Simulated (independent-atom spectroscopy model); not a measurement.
X-ray reflectivity of WSe₂ / W / Sn / SiC

Model calculation of the specular X-ray reflectivity by Parratt recursion with Névot-Croce roughness and Henke factors; no beam divergence or background; θ is the grazing angle of incidence, not 2θ. Photon energy 17479.3 eV; layers from the top.

```tsv
layer	density (g/cm³)	thickness (nm)	roughness of its top (nm)
WSe₂	8.08	7.18	0.78
W	16.5	26.7	0.86
Sn	6.74	1.79	0.36
SiC	3.21	substrate	0.39
```

```
θ (°)  log₁₀ R
 0.06    -0.03
 0.07    -0.03
 0.08    -0.04
 0.09    -0.04
  0.1    -0.05
 0.11    -0.05
 0.12    -0.06
 0.13    -0.07
 0.14    -0.08
 0.15    -0.10
 0.16    -0.11
 0.17    -0.13
 0.18    -0.16
 0.19    -0.20
  0.2    -0.25
 0.21    -0.34
 0.22    -0.46
 0.23    -0.66
 0.24    -0.91
 0.25    -1.22
 0.26    -1.27
 0.27    -1.19
 0.28    -1.43
 0.29    -1.62
  0.3    -1.38
 0.31    -1.34
 0.32    -1.59
 0.33    -1.97
 0.34    -1.86
 0.35    -1.69
 0.36    -1.77
 0.37    -2.13
 0.38    -2.74
 0.39    -2.59
  0.4    -2.34
 0.41    -2.38
 0.42    -2.73
 0.43    -3.55
 0.44    -3.99
 0.45    -3.41
```

The reflectivity stays below one half from 0.21° on. Away from its ends the grid shows 5 minima deeper than 0.02 in log₁₀ R, and log₁₀ R is -3.4 at 0.45°.
